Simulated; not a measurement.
The relaxed structure here is a generated cell of PtSe2: the first start was made by placing the elements on the sites of a structure type, and the end was not matched to a known phase here, so it may be hypothetical. Known forms of PtSe2 include space group No. 164.

One stationary structure of PtSe2. Space group Pnnm (No. 58), AFLOW prototype AB2_oP6_58_a_g (as in Fe2C). These are r2SCAN (plane waves to 500 eV, PAW, scalar-relativistic) values and carry that method's errors.

```cif
data_Pt2Se4
_chemical_formula_sum 'Pt2 Se4'
_space_group_name_H-M_alt 'P 1'
_space_group_IT_number 1
_cell_length_a 5.53552
_cell_length_b 5.90567
_cell_length_c 3.85635
_cell_angle_alpha 90.000
_cell_angle_beta 90.000
_cell_angle_gamma 90.000
loop_
_space_group_symop_operation_xyz
  'x, y, z'
loop_
_atom_site_label
_atom_site_type_symbol
_atom_site_fract_x
_atom_site_fract_y
_atom_site_fract_z
_atom_site_occupancy
Pt1 Pt 0.00000 0.00000 0.50000 1
Pt2 Pt 0.50000 0.50000 0.00000 1
Se1 Se 0.76267 0.37369 0.50000 1
Se2 Se 0.73733 0.87369 0.00000 1
Se3 Se 0.23733 0.62631 0.50000 1
Se4 Se 0.26267 0.12631 0.00000 1
```

For PtSe2, the volume per atom comes out as 21.01 Å³ and the band gap is no gap (metallic). The density of states at the Fermi level comes out as about 0.48 states/eV/atom (0.05 eV Fermi–Dirac broadening, 7×7×10 k-mesh) and the shortest distances comes out as Pt–Se 2.53 Å; Se–Se 3.02 Å. The k-mesh is 7×7×10.

Band energies at high-symmetry points (eV from the Fermi level; labels of this space group; no spin-orbit coupling), from −5 eV up to 3.7 eV:

```
point                                                                                                 energies
-----  -------------------------------------------------------------------------------------------------------
Γ            -4.82 -4.08 -3.87 -3.84 -3.67 -3.62 -3.58 -2.69 -2.62 -2.29 -1.46 -0.62 -0.08 0.36 2.22 2.30 2.47
X          -4.81 -4.81 -4.07 -4.07 -3.22 -3.22 -2.34 -2.34 -1.82 -1.82 0.04 0.04 1.43 1.43 1.68 1.68 3.44 3.44
S      -4.47 -4.47 -3.95 -3.95 -3.82 -3.82 -3.75 -3.75 -2.27 -2.27 -2.16 -2.16 -1.15 -1.15 1.13 1.13 1.63 1.63
Y                  -4.69 -4.69 -4.23 -4.23 -3.32 -3.32 -2.09 -2.09 -2.07 -2.07 -0.93 -0.93 1.43 1.43 1.97 1.97
Z                  -4.84 -4.84 -4.53 -4.53 -3.49 -3.49 -3.01 -3.01 -2.58 -2.58 -0.59 -0.59 0.17 0.17 1.19 1.19
U                -4.99 -4.99 -3.95 -3.95 -3.75 -3.75 -3.45 -3.45 -2.60 -2.60 -0.63 -0.63 -0.46 -0.46 2.43 2.43
R                  -4.96 -4.96 -3.90 -3.90 -3.45 -3.45 -3.03 -3.03 -1.54 -1.54 -0.68 -0.68 0.97 0.97 1.00 1.00
T      -4.74 -4.74 -4.38 -4.38 -4.21 -4.21 -3.88 -3.88 -3.46 -3.46 -2.19 -2.19 -1.92 -1.92 0.94 0.94 2.16 2.16
```

No spin polarisation in the result.

The run could not lose the symmetry of its start: the end is stationary, and may be a saddle point rather than a minimum.
